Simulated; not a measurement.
CmSb in the CsCl-type structure

Method: PBE+U (U_eff = 4 eV on Cm 5f), scalar-relativistic; collinear spin; PAW, 420 eV, 8×8×8 k-mesh, Gaussian smearing of 0.05 eV; PAW files: the program's generated set soft_2.

```
Cm Sb
1.0
     3.85883    0.00000    0.00000
     0.00000    3.85883    0.00000
     0.00000    0.00000    3.85883
Cm Sb
1 1
Direct
  0.00000 0.00000 0.00000
  0.50000 0.50000 0.50000
```

This is a trial structure: such lanthanide and actinide compounds mostly take the rock-salt structure.

The geometry is fixed. Moments are started on Cm in several ways. q is the propagation vector of an order in a doubled cell, in units of this cell's reciprocal vectors; doubled cells take an equivalent mesh or are counted from a ferromagnetic run in the same cell, unless said otherwise. Energies count from the first row, the state in which the cell was relaxed.

The starts:
- ferromagnetic
- no spin polarisation
- antiparallel, q = (0, 0, 1/2)
- antiparallel, q = (0, 1/2, 1/2)
- antiparallel, q = (1/2, 1/2, 1/2)

(1) Which start ends lowest?

Answer:

(1) Lowest: ferromagnetic, though «antiparallel, q = (0, 0, 1/2)» lies within 0.8 meV/atom, too near to part.

```csv
start,largest typed moment (μB),ΔE (meV/atom),gap on the mesh (eV),P (GPa),final spin moments (μB)
ferromagnetic,7.84*,0.0,metal,0.0,Cm 7.13; Sb -0.10
no spin polarisation,0.00,2987.5,metal,0.5,none
"antiparallel, q = (0, 0, 1/2)",7.00*,0.8,metal,0.1,"Cm 7.14, -7.14"
"antiparallel, q = (0, 1/2, 1/2)",7.00*,22.5,metal,0.4,"Cm 7.02, -7.02"
"antiparallel, q = (1/2, 1/2, 1/2)",7.00*,16.0,metal,0.4,"Cm 7.06, -7.06"
```

A star marks runs that didn't start from the typed moments alone: they went on from the state of an earlier run.

The program noted a lower state or an instability beside: antiparallel, q = (0, 1/2, 1/2); antiparallel, q = (1/2, 1/2, 1/2). The lower rows of the table may be what it saw.

The cell was relaxed in the state of the first row, and its shape doesn't suit: antiparallel, q = (0, 1/2, 1/2) (uneven stress of 1.3 GPa).

The row without spin polarisation prices the pairing of the open shell's electrons, in one of several fillings that the shell can take under U, not a magnetic ordering energy.

Only orders that fit these small cells were tried, so the real crystal's order may be another.

Hund's first rule gives Cm³⁺ with 7 f electrons 7 unpaired spins, a spin moment of 7 μB; the run has 7.13 μB on Cm (atomic spheres) and 7.07 f electrons on orthogonalised orbitals. The moment is close to the ion's, so in this run the shell is localised and nearly fully polarised.

Spin–orbit coupling is left out. The run wasn't fully tested for a lower electronic state. Site moments are of spin, integrated over atomic spheres.

Cost: 7 of the runs behind this (inputs of 2 to 4 atoms) took 2.3 to 10 s of wall time each (median 3.8 s), on 2 threads of AMD EPYC 9R45 (Zen 5). Launch command: `dft run input.yaml --threads 2 --pin off --max-ram 3072MiB --backend cpu --events-out ev --progress --plain --runs-dir out`. The hosts were shared, and the program was a development build.
